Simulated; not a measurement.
A run. Input:

Input:
```yaml
crystal:
  lattice:
    - [3.92, 0.0, 0.0]
    - [0.0, 7.84, 0.0]
    - [0.0, 0.0, 38.0]
  periodic: [true, true, false]
  atoms:
    - { symbol: O, position: [0.75, 0.875, 0.5] }
    - { symbol: O, position: [0.75, 0.375, 0.5] }
    - { symbol: O, position: [0.25, 0.125, 0.5] }
    - { symbol: O, position: [0.25, 0.625, 0.5] }
    - { symbol: Bi, position: [0.25, 0.875, 0.5328947] }
    - { symbol: Bi, position: [0.25, 0.375, 0.5328947] }
    - { symbol: Bi, position: [0.75, 0.125, 0.4671053] }
    - { symbol: Bi, position: [0.75, 0.625, 0.4671053] }
    - { symbol: S, position: [0.75, 0.125, 0.5789474] }
    - { symbol: S, position: [0.25, 0.875, 0.4210526] }
kpoints:
  mp_grid: { grid: [6, 4, 1] }
hamiltonian:
  xc: r2scan
  dispersion: d4
  pseudopotentials: { kind: paw }
scf:
  occupations: { method: gaussian, width: 0.05 }
relax:
  f_tol: 0.02
  max_steps: 150
  cell: {}
output:
  eigenvalues: true
```

Output (shortened):

```
Pseudopotential: O, paw, valence charge 6
Pseudopotential: Bi, paw, valence charge 15
Pseudopotential: S, paw, valence charge 6
Functional definition: r2SCAN
Crystal: 10 atoms, lattice volume = 1167.846 Å³
Basis set: ecut = 500 eV, 29597 PW (Γ), exchange–correlation on 120×240×1152 points (64 copies of the dense FFT grid, shifted against one another)
Bands: 58, of which v1, the nominal top of the filled ones, is band 48 counted from 1 (47 counted from 0)
Symmetry: 4 space group operations
Space group: P21/m (ITA 11), of the structure as read, at distance tolerance 1.1e-4 Å
k-points: 12 of 24
SCF 1 converged in 11 iterations: F = -53726.867910 eV  dr2 = 8.19e-9
relax step   1: F+E_penalty+E_count = -53726.86791031 eV  Δ(F+E_penalty+E_count) = +0.000e0 eV  max|allowed force component| = 2.404e0 eV/Å  Δτ_max = 0.0000 Å  P = -4.520 N/m  Ω = 1167.846 Å³  fix = [c, alpha, beta]  reactions: c +0.000 N/m; alpha +0.000 …
Crystal: 10 atoms, lattice volume = 1145.584 Å³
Basis set: ecut = 500 eV, 28965 PW (Γ), exchange–correlation on 120×240×1152 points (64 copies of the dense FFT grid, shifted against one another)
SCF 2 converged in 9 iterations: F = -53728.723834 eV  dr2 = 6.40e-7
relax step   2: F+E_penalty+E_count = -53728.72383407 eV  Δ(F+E_penalty+E_count) = -1.856e0 eV  max|allowed force component| = 1.093e0 eV/Å  Δτ_max = 0.1968 Å  P = -3.545 N/m  Ω = 1145.584 Å³  energy of the carried Pulay correction = +1.240e-3 eV  fix = [c, …
Crystal: 10 atoms, lattice volume = 1129.031 Å³
Basis set: ecut = 500 eV, 28545 PW (Γ), exchange–correlation on 120×240×1152 points (64 copies of the dense FFT grid, shifted against one another)
SCF 3 converged in 9 iterations: F = -53729.206063 eV  dr2 = 1.17e-7
relax step   3: F+E_penalty+E_count = -53729.20606300 eV  Δ(F+E_penalty+E_count) = -4.822e-1 eV  max|allowed force component| = 7.944e-1 eV/Å  Δτ_max = 0.1950 Å  P = -1.037 N/m  Ω = 1129.031 Å³  energy of the carried Pulay correction = +2.177e-3 eV  fix = [c, …
Crystal: 10 atoms, lattice volume = 1116.926 Å³
Basis set: ecut = 500 eV, 28247 PW (Γ), exchange–correlation on 120×240×1152 points (64 copies of the dense FFT grid, shifted against one another)
SCF 4 converged in 8 iterations: F = -53729.332544 eV  dr2 = 7.93e-7
relax step   4: F+E_penalty+E_count = -53729.33254428 eV  Δ(F+E_penalty+E_count) = -1.265e-1 eV  max|allowed force component| = 3.638e-1 eV/Å  Δτ_max = 0.0649 Å  P = +0.561 N/m  Ω = 1116.926 Å³  energy of the carried Pulay correction = +2.872e-3 eV  fix = [c, …
Crystal: 10 atoms, lattice volume = 1107.167 Å³
Basis set: ecut = 500 eV, 28095 PW (Γ), exchange–correlation on 120×240×1152 points (64 copies of the dense FFT grid, shifted against one another)
SCF 5 converged in 9 iterations: F = -53729.467043 eV  dr2 = 1.51e-7
relax step   5: F+E_penalty+E_count = -53729.46704281 eV  Δ(F+E_penalty+E_count) = -1.345e-1 eV  max|allowed force component| = 4.560e-1 eV/Å  Δτ_max = 0.1146 Å  P = +2.543 N/m  Ω = 1107.167 Å³  energy of the carried Pulay correction = +3.437e-3 eV  fix = [c, …
Crystal: 10 atoms, lattice volume = 1118.070 Å³
Basis set: ecut = 500 eV, 28367 PW (Γ), exchange–correlation on 120×240×1152 points (64 copies of the dense FFT grid, shifted against one another)
SCF 6 converged in 8 iterations: F = -53729.589437 eV  dr2 = 2.63e-7
relax step   6: F+E_penalty+E_count = -53729.58943671 eV  Δ(F+E_penalty+E_count) = -1.224e-1 eV  max|allowed force component| = 4.155e-1 eV/Å  Δτ_max = 0.0470 Å  P = +2.054 N/m  Ω = 1118.070 Å³  energy of the carried Pulay correction = +2.806e-3 eV  fix = [c, …
Crystal: 10 atoms, lattice volume = 1166.390 Å³
Basis set: ecut = 500 eV, 29659 PW (Γ), exchange–correlation on 120×240×1152 points (64 copies of the dense FFT grid, shifted against one another)
SCF 7 converged in 9 iterations: F = -53729.680689 eV  dr2 = 1.20e-7
relax step   7: F+E_penalty+E_count = -53729.68068916 eV  Δ(F+E_penalty+E_count) = -9.125e-2 eV  max|allowed force component| = 4.781e-1 eV/Å  Δτ_max = 0.2000 Å  P = -0.175 N/m  Ω = 1166.390 Å³  energy of the carried Pulay correction = +8.038e-5 eV  fix = [c, …
Crystal: 10 atoms, lattice volume = 1167.943 Å³
Basis set: ecut = 500 eV, 29675 PW (Γ), exchange–correlation on 120×240×1152 points (64 copies of the dense FFT grid, shifted against one another)
SCF 8 converged in 8 iterations: F = -53729.750640 eV  dr2 = 5.63e-7
relax step   8: F+E_penalty+E_count = -53729.75064020 eV  Δ(F+E_penalty+E_count) = -6.995e-2 eV  max|allowed force component| = 2.629e-1 eV/Å  Δτ_max = 0.0986 Å  P = +0.290 N/m  Ω = 1167.943 Å³  energy of the carried Pulay correction = -5.351e-6 eV  fix = [c, …
Crystal: 10 atoms, lattice volume = 1174.176 Å³
Basis set: ecut = 500 eV, 29771 PW (Γ), exchange–correlation on 120×240×1152 points (64 copies of the dense FFT grid, shifted against one another)
SCF 9 converged in 8 iterations: F = -53729.746062 eV  dr2 = 2.44e-7
relax step   9: F+E_penalty+E_count = -53729.74606236 eV  Δ(F+E_penalty+E_count) = +4.578e-3 eV  max|allowed force component| = 2.634e-1 eV/Å  Δτ_max = 0.0338 Å  P = -0.146 N/m  Ω = 1174.176 Å³  energy of the carried Pulay correction = -3.482e-4 eV  fix = [c, …
Crystal: 10 atoms, lattice volume = 1168.926 Å³
Basis set: ecut = 500 eV, 29691 PW (Γ), exchange–correlation on 120×240×1152 points (64 copies of the dense FFT grid, shifted against one another)
SCF 10 converged in 12 iterations: F = -53729.758502 eV  dr2 = 1.03e-11
relax step  10: F+E_penalty+E_count = -53729.75850213 eV  Δ(F+E_penalty+E_count) = -7.862e-3 eV  max|allowed force component| = 4.402e-2 eV/Å  Δτ_max = 0.0168 Å  P = +0.233 N/m  Ω = 1168.926 Å³  energy of the carried Pulay correction = -5.953e-5 eV  fix = [c, …
Crystal: 10 atoms, lattice volume = 1171.389 Å³
Basis set: ecut = 500 eV, 29731 PW (Γ), exchange–correlation on 120×240×1152 points (64 copies of the dense FFT grid, shifted against one another)
SCF 11 converged in 7 iterations: F = -53729.759982 eV  dr2 = 1.15e-7
relax step  11: F+E_penalty+E_count = -53729.75998220 eV  Δ(F+E_penalty+E_count) = -1.480e-3 eV  max|allowed force component| = 4.260e-2 eV/Å  Δτ_max = 0.0150 Å  P = +0.159 N/m  Ω = 1171.389 Å³  energy of the carried Pulay correction = -1.951e-4 eV  fix = [c, …
Crystal: 10 atoms, lattice volume = 1174.746 Å³
Basis set: ecut = 500 eV, 29775 PW (Γ), exchange–correlation on 120×240×1152 points (64 copies of the dense FFT grid, shifted against one another)
SCF 12 converged in 7 iterations: F = -53729.760623 eV  dr2 = 3.40e-8
relax step  12: F+E_penalty+E_count = -53729.76062301 eV  Δ(F+E_penalty+E_count) = -6.408e-4 eV  max|allowed force component| = 1.944e-2 eV/Å  Δτ_max = 0.0063 Å  P = +0.017 N/m  Ω = 1174.746 Å³  energy of the carried Pulay correction = -3.795e-4 eV  fix = [c, …
Crystal: 10 atoms, lattice volume = 1175.144 Å³
SCF 13 converged in 8 iterations: F = -53729.760733 eV  dr2 = 3.91e-10
relax step  13: F+E_penalty+E_count = -53729.76073335 eV  Δ(F+E_penalty+E_count) = -1.103e-4 eV  max|allowed force component| = 6.823e-3 eV/Å  Δτ_max = 0.0028 Å  P = -0.035 N/m  Ω = 1175.144 Å³  energy of the carried Pulay correction = -4.013e-4 eV  fix = [c, …
Crystal: 10 atoms, lattice volume = 1173.924 Å³
Basis set: ecut = 500 eV, 29763 PW (Γ), exchange–correlation on 120×240×1152 points (64 copies of the dense FFT grid, shifted against one another)
SCF 14 converged in 9 iterations: F = -53729.760970 eV  dr2 = 7.18e-10
relax step  14: F+E_penalty+E_count = -53729.76097033 eV  Δ(F+E_penalty+E_count) = -2.370e-4 eV  max|allowed force component| = 1.440e-2 eV/Å  Δτ_max = 0.0051 Å  P = -0.012 N/m  Ω = 1173.924 Å³  energy of the carried Pulay correction = -3.344e-4 eV  fix = [c, …
Crystal: 10 atoms, lattice volume = 1173.924 Å³
SCF 15 converged in 10 iterations: F = -53729.761478 eV  dr2 = 1.13e-11
relax step  15: F+E_penalty+E_count = -53729.76147848 eV  Δ(F+E_penalty+E_count) = -5.082e-4 eV  max|allowed force component| = 1.459e-2 eV/Å  Δτ_max = 0.0000 Å  P = -0.012 N/m  Ω = 1173.924 Å³  fix = [c, alpha, beta]  reactions: c +0.000 N/m; alpha  0.000 …
SCF converged after 10 iterations
Free energy (F): -53729.761478 eV
Harris-Foulkes:  -53729.761478 eV  (|F-HF|=5.87e-9)
Internal energy: -53729.761478 eV  (E = F + TS)
E sigma→0 (E₀):  -53729.761478 eV
Fermi energy:    -4.764225 eV
--- Per-component energies (eV) ---
  E_band       = -1857.414499
  E_kinetic    = 2118.122677
  E_local      = -218225.874382  (includes V_loc(G=0)·N_el)
  E_nonlocal   = 2509.563424
  E_hartree    = 107122.508912
  E_xc         = -1039.860641
  E_vxc        = -1236.030000  (∫ρ·V_xc dr)
  E_paw        = -44617.320030  (= ΣΔE_a)
  E_vpaw       = -1347.421555  (= ΣTr[D̂ρ^β])
  E_aug_tail   = 0.003289  (compensation charges beyond the density's cutoff)
  E_vtau       = 79.204352  (kinetic-family band-sum trace: ∫τ·v_τ [+ j·A + Jᵃ·Aᵃ] dr)
  E_ewald      = 98400.704401
  E_disp       = -0.764019  (pairwise vdW)
  E_core_change = 3.154892  (= ΣΔE_core)
  E_smearing   =  0.000000  (= −TS)
  E_closure    =  0.000000  (closes the sum)
  Σ components = -53729.761478   (vs F -53729.761478, Δ=0.00e0)
--- Forces (eV/Å), atoms counted from 1 ---
  atom   1  O      0.00000000    -0.00176176    -0.00523754
  atom   2  O      0.00000000     0.01458612     0.00357394
  atom   3  O      0.00000000     0.00176176     0.00523754
  atom   4  O      0.00000000    -0.01458612    -0.00357394
  atom   5  Bi     0.00000000    -0.00252329    -0.00333288
  atom   6  Bi     0.00000000    -0.00899386    -0.00565133
  atom   7  Bi     0.00000000     0.00252329     0.00333288
  atom   8  Bi     0.00000000     0.00899386     0.00565133
  atom   9  S      0.00000000     0.00071690     0.00336235
  atom  10  S      0.00000000    -0.00071690    -0.00336235
  max |Σ_I F_I| component: 3.58e-18 eV/Å
--- 2D stress c σ (N/m, compression-positive) ---
        0.007594       0.000000       0.000000
        0.000000      -0.032325       0.000000
        0.000000       0.000000       0.000000
  P = ½ c Tr σ = -0.0124 N/m
--- Band table (eV; the first three rows and the last of 12) ---
  k-point 0: bands = ["-29.4114", "-29.3305", "-29.2317", "-29.0983", "-29.0959", "-29.0952", "-29.0668", "-29.0516", "-29.0330", "-29.0286", "-29.0213", "-29.0035", "-28.9718", "-28.9655", "-28.9628", "-28.9338", "-28.9210", "-28.9098", "-28.9062", …
  k-point 1: bands = ["-29.4039", "-29.3500", "-29.2055", "-29.1094", "-29.0956", "-29.0947", "-29.0665", "-29.0518", "-29.0342", "-29.0294", "-29.0215", "-29.0032", "-28.9729", "-28.9655", "-28.9624", "-28.9339", "-28.9244", "-28.9096", "-28.9052", …
  k-point 2: bands = ["-29.3880", "-29.3746", "-29.1733", "-29.1301", "-29.0954", "-29.0943", "-29.0667", "-29.0521", "-29.0336", "-29.0314", "-29.0217", "-29.0028", "-28.9736", "-28.9655", "-28.9621", "-28.9341", "-28.9275", "-28.9094", "-28.9046", …
  k-point 11: bands = ["-29.3108", "-29.3108", "-29.3014", "-29.3014", "-29.0560", "-29.0560", "-29.0467", "-29.0467", "-29.0230", "-29.0230", "-29.0082", "-29.0082", "-28.9691", "-28.9691", "-28.9486", "-28.9486", "-28.9270", "-28.9270", "-28.8862", …
  ° read free of the cell's end (the report's vacuum.weakly_bound_levels)
--- Relaxed structure (14 steps of the walk, 13 accepted, 1 SCFs on fresh bases) ---
  F+E_penalty+E_count = -53729.76147848 eV   max|allowed force component| = 1.459e-2 eV/Å   (the final SCF, on the basis selected at the relaxed cell)
  cell:  # Å, volume = 1173.9244 Å³
    - [3.788629822751906, 0.0, 0.0]
    - [0.0, 8.154068722286262, 8.542444606504863e-114]
    - [0.0, 4.140470600091643e-113, 38.0]
  atoms:
    - { symbol: O, position: [0.75, 0.8736113380367913, 0.49900158575148573] }
    - { symbol: O, position: [0.75, 0.38865421390248284, 0.4992980198405723] }
    - { symbol: O, position: [0.25, 0.1263886619632086, 0.5009984142485143] }
    - { symbol: O, position: [0.25, 0.6113457860975173, 0.5007019801594278] }
    - { symbol: Bi, position: [0.25, 0.9360532498484672, 0.5406519821759586] }
    - { symbol: Bi, position: [0.25, 0.362036080660616, 0.5287318415383895] }
    - { symbol: Bi, position: [0.75, 0.06394675015153284, 0.45934801782404155] }
    - { symbol: Bi, position: [0.75, 0.637963919339384, 0.47126815846161063] }
    - { symbol: S, position: [0.75, 0.11137944977179978, 0.5720343828011394] }
    - { symbol: S, position: [0.25, 0.8886205502282002, 0.42796561719886067] }
```

Space group P2_1/m (Bi2O2Se zipper-type). The layer was typed in or built on a layer type; whether it exists free-standing was not checked. Symmetry was held in the r²SCAN+D4 relaxation; whether a distortion lowers the energy is not shown. Spin–orbit coupling is left out wherever it is not named.

Potentials: the later of the program's two PAW sets.

The program is a plane-wave DFT code.
